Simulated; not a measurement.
Input file of a DFT run on AcCo2 with the program:

```yaml
crystal:
  lattice:
    - [-1.5990558253, 2.2772338583, 4.7971616818]
    - [1.5990558253, -2.2772338583, 4.7971616818]
    - [1.5990558253, 2.2772338583, -4.7971616818]
  atoms:
    - { symbol: Ac, position: [0.0, 0.0, 0.0] }
    - { symbol: Co, position: [0.64667, 0.64667, 0.0], spin: 1.5 }
    - { symbol: Co, position: [0.35333, 0.35333, 0.0], spin: 1.5 }
basis:
  ecutwfc: 600
  ecutrho_ratio: 5
kpoints:
  mp_grid: { grid: [8, 8, 8] }
hamiltonian:
  xc: pbesol
scf:
  occupations: { method: gaussian, width: 0.05 }
output:
  forces: true
  stress: true
  eigenvalues: true
  populations: true
magnetization:
  spin_polarized: true
```

The cell came from substitution into a structure type; no database entry of this phase was matched, which doesn't show that none exists.

Output, machine lines left out:

```
Pseudopotentials: kind: paw
Pseudopotential: Ac, paw, valence charge 21, recommended cutoff 590 eV (normal), Ac.paw
Pseudopotential: Co, paw, valence charge 17, recommended cutoff 420 eV (normal), Co.paw
Crystal: 3 atoms, lattice volume = 69.874 Å³
Basis set: ecut = 600 eV, 2309 PW (Γ), FFT grids on a1+a3, a2+a3, a3, exchange–correlation on 90×60×100 points (8 copies of the dense FFT grid, shifted against one another)
Bands: 35, of which v1, the nominal top of the filled ones, is band 28 counted from 1 (27 counted from 0)
Symmetry: 8 space group operations
Space group: Immm (ITA 71), of the structure as read, at distance tolerance 4.1e-5 Å
Magnetic group: BNS 71.533 (UNI 631), of the structure as read, at distance tolerance 4.1e-5 Å
k-points: 95 of 512
Initial density: superposition of atomic densities (chi_scale 0.1, normalization cell, long waves kept (reshape's long-wave potential 0.00 eV rms))
Starting moments: Σ|m| = 3 μB on 2 of 3 sites
Initial wavefunctions: pseudopotential atomic-orbital guess
Functional: x = pbesol(κ = 0.804, μ = 0.12346), c = pbesol(β = 0.046)
```

SCF trace (energy estimate counted from the last row):
| iteration | ΔE (eV) | density residual (eV) | M (μB) |
| --- | --- | --- | --- |
| 1 | -2.336 | 1.64e1 | 4.176 |
| 2 | 1.183 | 1.67e0 | 3.746 |
| 3 | 1.010 | 6.36e-1 | 3.502 |
| 4 | 0.363 | 5.98e-1 | 3.098 |
| 5 | 0.029 | 5.62e-2 | 2.973 |
| 6 | -2.8e-04 | 5.40e-3 | 2.895 |
| 7 | 4.2e-04 | 1.99e-4 | 2.906 |
| 8 | 3.3e-05 | 1.86e-4 | 2.911 |
| 9 | 0.000 | 2.72e-5 | 2.910 |
| 10 | 2.0e-06 | 5.06e-6 | 2.911 |
| 11 | 0.000 | 1.09e-6 | 2.911 |
| 12 | 0.000 | 2.42e-8 | 2.911 |
| 13 | 0.000 | 3.19e-8 | 2.911 |
| 14 | 0.000 | 4.73e-9 | 2.911 |

```
SCF 1 converged in 14 iterations: F = -26041.130219 eV  dr2 = 4.73e-9
SCF converged after 14 iterations
Magnetization: 2.9107 μB (28.9554 up, 26.0446 down)
Absolute magnetization: 3.7121 μB (∫|ρ↑−ρ↓|, with the PAW one-centre terms)
Per-site moments (μB) at R_I (Å): [(-0.11149, 1.28625), (1.64696, 1.16094), (1.64696, 1.16094)]
Free energy (F): -26041.130219 eV
E sigma→0 (E₀):  -26041.125968 eV
Entropy (-TS):   -0.008502 eV (-2.834 meV/atom)
Fermi energy:    13.017498 eV
--- Forces (eV/Å), atoms counted from 1 ---
  atom   1  Ac     0.00000000     0.00000000     0.00000000
  atom   2  Co     0.00000000     0.00000000    -0.23094294
  atom   3  Co     0.00000000     0.00000000     0.23094294
--- Stress (GPa, compression-positive) ---
        0.879571       0.000000       0.000000
        0.000000     -10.905947       0.000000
        0.000000       0.000000     -17.195931
  P = ⅓ Tr σ = -9.0741 GPa (-90.741 kbar)
--- Löwdin populations: 3 sites ---
  site symbol       q [e]    m [muB]
     0     Ac     21.7784    -0.3724
     1     Co     16.5043     1.6686
     2     Co     16.5043     1.6686
```

In short (PBEsol): pressure -9.1 GPa, gap on the mesh zero (metallic), site spin moments Ac -0.11; Co 1.65 μB, largest force component 0.231 eV/Å.

No spin–orbit coupling, a notable omission for heavy elements. Site moments are of spin, integrated over atomic spheres. Only parallel moments were tried, so the real magnetic order may be another. The k-mesh is coarse, so small energy differences aren't converged.

Time and hardware: the PBEsol single point behind this (3 atoms in its input) took 29 s of wall time on 4 threads (processor not recorded). The program was a development build.
